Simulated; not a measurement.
## A family in space group Fm-3m

Theory: DFT, PBE, all-electron LAPW, scalar-relativistic.

All cells have space group Fm-3m and are held fixed (conventional cell and sites). Prototypes and MP cells are computed structures that needn't be known or stable phases of these compounds. Gaps are the smallest over the k mesh and a high-symmetry path; Bader charges come from PAW runs of the same cells. Open d or f shells run without spin or U come out metallic where the real compound may not be. Semilocal functionals give too small gaps and can close them; gaps under 0.4 eV may also close off the mesh.

Spin–orbit coupling is left out, though it moves levels of the heavy atoms by tenths of an eV or more.

TaSe2: a = 6.36 Å, b = 6.36 Å, c = 6.36 Å; Ta 4a (0.000 0.000 0.000), Se 8c (0.250 0.750 0.750); 12×12×12 mesh, smearing 0.05 eV, fluorite type, relaxed by us
GeSe2: a = 6.60 Å, b = 6.60 Å, c = 6.60 Å; Ge 4a (0.000 0.000 0.000), Se 8c (0.250 0.750 0.750); 13×13×13 mesh, smearing 0.05 eV, fluorite type, relaxed by us
TiSe2: a = 6.34 Å, b = 6.34 Å, c = 6.34 Å; Ti 4a (0.000 0.000 0.000), Se 8c (0.250 0.750 0.750); 11×11×11 mesh, smearing 0.03 eV, fluorite type, relaxed by us
WSe2: a = 6.20 Å, b = 6.20 Å, c = 6.20 Å; W 4a (0.000 0.000 0.000), Se 8c (0.250 0.750 0.750); 11×11×11 mesh, smearing 0.05 eV, fluorite type, relaxed by us
TeSe2: a = 6.92 Å, b = 6.92 Å, c = 6.92 Å; Te 4a (0.000 0.000 0.000), Se 8c (0.250 0.750 0.750); 12×12×12 mesh, smearing 0.08 eV, fluorite type, relaxed by us
In2Se: a = 7.38 Å, b = 7.38 Å, c = 7.38 Å; Se 4a (0.000 0.000 0.000), In 8c (0.250 0.750 0.750); 11×11×11 mesh, smearing 0.05 eV, fluorite type, relaxed by us

```json
{"compound": "TaSe2", "P (GPa)": "0.1", "gap (eV)": "none", "Bader charges (e)": "Ta +1.56, Se -0.78"}
{"compound": "GeSe2", "P (GPa)": "0.0", "gap (eV)": "none", "Bader charges (e)": "Ge +0.69, Se -0.35"}
{"compound": "TiSe2", "P (GPa)": "0.0", "gap (eV)": "none", "Bader charges (e)": "Ti +1.56, Se -0.78"}
{"compound": "WSe2", "P (GPa)": "0.0", "gap (eV)": "none", "Bader charges (e)": "W +1.08, Se -0.54"}
{"compound": "In2Se", "P (GPa)": "0.0", "gap (eV)": "none", "Bader charges (e)": "Se -0.86, In +0.43"}
```

Predict the row of TeSe2 (its pressure aside) (no spin polarisation).

Gap (eV): none, Bader charges (e): Te +0.75, Se -0.38.

Time and hardware: 12 timed runs behind this (inputs of 3 atoms) took 20 to 65 s of wall time each (median 33 s), on one thread of Arm Neoverse V2 or Intel Xeon 6975P-C (Granite Rapids), where recorded. Some hosts were shared with other jobs. The program was a development build.
